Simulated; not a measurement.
# Cd started on a Sr site and an O vacancy, 4.77 Å apart on the ideal sites in cubic perovskite SrTiO3, 39 atoms, charge −1

All numbers come from an electronic-structure code (PAW, plane waves, no spin–orbit coupling) at the single k point (¼, ¼, ¼) without its symmetry partners. The atoms were relaxed with PBEsol in a fixed cell; other functionals are single points on those atoms unless said otherwise. The valence top and gap of the host come from its small cell on a dense mesh, with the band extrema sought between the mesh points, lined up by the mean potential, PBEsol gap 1.85 eV, r²SCAN gap 2.29 eV. The charge correction uses an assumed dielectric constant of 300.

Cell: a = 7.783 Å, b = 7.783 Å, c = 7.783 Å, α = 90.00°, β = 90.00°, γ = 90.00°.

Nearest atoms after relaxation, from the placed atom (for vacancies from the middle of the vacant sites): O at 2.70 Å, O at 2.77 Å, O at 2.78 Å, O at 2.81 Å, O at 2.85 Å, O at 2.89 Å, O at 2.91 Å, O at 2.91 Å.

Chemical potentials μ are those of reference phases of the elements at zero temperature by the same functional (the usual solids, diamond for C, grey Sn, and the molecules H2, N2, O2, F2, Cl2, Br2 and S8).

```tsv
functional	E(defect) − E(host) − Σ nμ + q·E_VBM (eV)	monopole (eV)	alignment (eV)	formation energy at E_F = VBM (eV)	moment (μB)	wall time, shared host
PBEsol	13.23	0.01	0.04	13.28	1.0	36 s on NVIDIA H100 (relaxation)
```

Problem. Estimate the formation energy and moment that r²SCAN gives on these atoms.

Solution. 14.35 eV at E_F = VBM (14.30 eV before the monopole term 0.01 eV and the alignment 0.04 eV), moment 1.0 μB.

Problem. How does the monopole term follow by hand for this cubic cell?

Solution. q²·α·e²/(4πε₀)/(2εL) with the Madelung constant α = 2.837 and e²/4πε₀ = 14.40 eV·Å: 1 × 2.837 × 14.40 / (2 × 300 × 7.783) = 0.01 eV.

r²SCAN one-electron levels near the gap (the ten most localised at most), from the host's valence top, not corrected for the charge's images:

| level (eV) | spin | filling | atoms sharing it | element of the atom with most weight |
| --- | --- | --- | --- | --- |
| 1.98 | up | 1.00 | 6.0 | Cd |
| 1.99 | down | 1.00 | 5.8 | Cd |

The charge may sit partly in a band of the host, at the cell's one k point and not at the band edge; then the formation energy is too high and the charge correction doesn't apply as it stands.

All elements are taken at their own reference at once; growth conditions shift these energies, within the limits that competing phases set.

The ideal cubic host may itself distort, and that gain is in these energies.

One k point and a cell of this size can leave errors of several tenths of an eV in such numbers.
